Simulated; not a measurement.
AgI:
Space group Fm-3m (No. 225); a = b = c = 5.900 Å, α = β = γ = 90.00°

```tsv
atom	site	symmetry	x	y	z
Ag	4a	m-3m	0.0000	0.0000	0.0000
I	4b	m-3m	0.5000	0.5000	0.5000
```
(The calculation used a cell of 2 atoms; values per cell refer to that cell.)

Relaxed with LDA.

Question: Decompose the optical modes at the zone centre into irreducible representations, and say which are infrared and Raman allowed.

Answer: Point group m-3m: Γ_opt = T1u. Infrared: T1u. Raman: none.

Question: Assign frequencies (DFPT, the unnamed program at the LDA level (PAW); without the LO–TO term).

Answer: T1u 74 cm⁻¹.

This is a known high-pressure phase of the composition, computed here at zero pressure and temperature. Symmetry was held in the LDA relaxation; phonons on a q-mesh show weakly imaginary modes. No spin polarisation was allowed. Scalar-relativistic: spin–orbit coupling is off unless named, which matters more the heavier the elements.

Potentials: the later of the program's two PAW sets.
